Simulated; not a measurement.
Data:

Sn2Pt:
```cif
data_Pt8Sn16
_chemical_formula_sum 'Sn16 Pt8'
_space_group_name_H-M_alt 'Fd-3m :1'
_space_group_IT_number 227
_space_group_name_Hall 'F 4d 2 3 -1d'
_cell_length_a 8.20106
_cell_length_b 8.20106
_cell_length_c 8.20106
_cell_angle_alpha 90.000
_cell_angle_beta 90.000
_cell_angle_gamma 90.000
loop_
_atom_site_label
_atom_site_type_symbol
_atom_site_symmetry_multiplicity
_atom_site_Wyckoff_symbol
_atom_site_fract_x
_atom_site_fract_y
_atom_site_fract_z
_atom_site_occupancy
Sn1 Sn 16 c 0.12500 0.12500 0.12500 1
Pt1 Pt 8 b 0.50000 0.50000 0.50000 1
```
(The calculation used a cell of 6 atoms; values per cell refer to that cell.)

This is the PBEsol-relaxed structure.

Question: All from PBEsol (plane waves, PAW), unless another level is named. Predict the density of states at the Fermi level.

Answer: 0.41 states/eV per atom (mean over ±0.08 eV).

Question: And the formation energy from the elements (no fitted shifts)?

Answer: 0.67 eV/atom.

The cell is a constructed one: a structure type filled with these elements; neither database checked (COD, Materials Project) lists it. COD files the formula under space group No. 225, so this cell is another polymorph or a model. Whether it is the stable phase at ambient conditions was not checked. The PBEsol relaxation kept the symmetry of its start; whether a distortion lowers the energy is not shown. The run is not spin-polarised. The references are the lowest solids computed at this level, not always the standard phases. Spin–orbit coupling is left out wherever it is not named.

Potentials: the earlier of the program's two PAW sets. The files were generated under PBE; for other functionals the program regenerates the frozen cores, and for LDA and PBEsol the local potential too.
